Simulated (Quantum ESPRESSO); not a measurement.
Field gradients of AlBO$_{3}$ from PBE PAW (JTH datasets; density from pw.x of a modified build of Quantum ESPRESSO, gradients reconstructed from it by a script). The input of pw.x:

```
&CONTROL
  calculation = 'scf'
  prefix = 'x'
  pseudo_dir = './pseudo'
  outdir = './out'
  tprnfor = .true.
/
&SYSTEM
  ibrav = 0
  nat = 10
  ntyp = 3
  ecutwfc = 45
  ecutrho = 180
  occupations = 'fixed'
  nbnd = 28
/
&ELECTRONS
  conv_thr = 1e-11
/
ATOMIC_SPECIES
Al 26.982 Al.GGA_PBE-JTH.UPF
B 10.810 B.GGA_PBE-JTH.UPF
O 15.999 O.GGA_PBE-JTH.UPF
CELL_PARAMETERS angstrom
    2.275267370208     1.313626228668     4.541620860000
   -2.275267370208     1.313626228668     4.541620860000
    0.000000000000    -2.627252457335     4.541620860000
ATOMIC_POSITIONS crystal
Al     0.500000000000     0.500000000000     0.500000000000
Al    -0.000000000000     0.000000000000     0.000000000000
B      0.750000000000     0.750000000000     0.750000000000
B      0.250000000000     0.250000000000     0.250000000000
O      0.750000000000     0.444502101800     0.055497898200
O      0.250000000000     0.555497898200     0.944502101800
O      0.055497898200     0.750000000000     0.444502101800
O      0.944502101800     0.250000000000     0.555497898200
O      0.444502101800     0.055497898200     0.750000000000
O      0.555497898200     0.944502101800     0.250000000000
K_POINTS automatic
6 6 6 0 0 0
```
The cell was made here from a computed Materials Project entry: strained by -2 % along the unique axis and by +1 % across it, atoms relaxed (PBE without dispersion, pw.x of Quantum ESPRESSO, symmetry kept). The parent is AlBO3 in R-3c; whether this form has been observed was not checked. Stability against distortions was not tested.

Vzz is the sum of three terms, each taken along its main axis: the smooth valence density, the ions (nucleus and frozen core) with the augmentation charges of all other spheres, and the all-electron minus smooth density in the atom's own sphere. The split hangs on the datasets.  Cores are frozen. Against all-electron runs on small test molecules, this scheme's |Vzz| missed by −7 % on Al, +19 % on B, −2 to +6 % on O.

| site | smooth valence density | ions and other spheres | own sphere | Vzz (a.u.) |
|---|---|---|---|---|
| Al (atoms 1, 2) | 0.011 | -0.019 | (withheld) | (withheld) |
| B (atoms 3, 4) | 0.978 | -0.783 | (withheld) | (withheld) |
| O (atoms 5, 6, 7, 8, 9, 10) | 0.023 | -0.221 | (withheld) | (withheld) |

Q: What belongs in the gaps?

A: 
- Al (atoms 1, 2), own sphere: -0.014
- Al (atoms 1, 2), Vzz (a.u.): -0.022
- B (atoms 3, 4), own sphere: 0.158
- B (atoms 3, 4), Vzz (a.u.): 0.353
- O (atoms 5, 6, 7, 8, 9, 10), own sphere: -0.644
- O (atoms 5, 6, 7, 8, 9, 10), Vzz (a.u.): -0.842
